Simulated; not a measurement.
Level of theory: DFT, PBEsol, scalar-relativistic, no spin polarisation; plane waves to 420 eV with PAW datasets, 10×10×10 k-mesh, Gaussian smearing of 0.05 eV. The datasets are the program's generated set soft_2.

A crystal of composition XF3, relaxed at this level of theory, gives this pattern between 10° and 80°.

Cu Kα1 powder pattern (kinematic, no thermal factors).
| 2θ (°) | relative intensity |
| --- | --- |
| 26.61 | 100 |
| 30.82 | 52 |
| 44.14 | 77 |
| 52.29 | 52 |
| 54.80 | 15 |
| 64.20 | 12 |
| 70.77 | 22 |
| 72.90 | 21 |

Task: Which lattice and cell does the pattern come from?

Result: Cubic, space group Fm-3m (No. 225), a = 5.798 Å, b = 5.798 Å, c = 5.798 Å, α = 90.00°, β = 90.00°, γ = 90.00°. The line positions fix the lattice at most, not the space group, and lines under 1 % of the strongest aren't listed; this is the group of the computed cell.

The calculation on XF3, where X is one element, gave:

```json
{
  "Band gap": "zero (metallic)",
  "Density of states at the Fermi level": "about 1 states/(eV·atom)",
  "f electrons (orthogonalised atomic orbitals)": "X 1.11",
  "Formation energy from the elements (0 K, uncorrected)": "-3.37 eV/atom",
  "Bulk modulus (Birch–Murnaghan)": "147 GPa",
  "Pressure derivative B0′": "4.9"
}
```

Sites: X on 4a, F on 4b, F on 8c.

Task: Which element is X?
A. Pa
B. Th
C. Ra
D. Ac

Result: B. X is Th, so the compound is ThF3.

The structure was built from a prototype; whether the compound forms in it isn't claimed.

Spin–orbit coupling, which matters for such heavy elements, is left out. The cell is a metal with an odd number of electrons, and spin polarisation wasn't tried.

Time and hardware: 5 of the runs behind this (PBEsol single point; inputs of 4 atoms) needed 3.3 to 8.8 s of wall time each (median 4 s), on 4 threads (processor not recorded). The program was a development build.
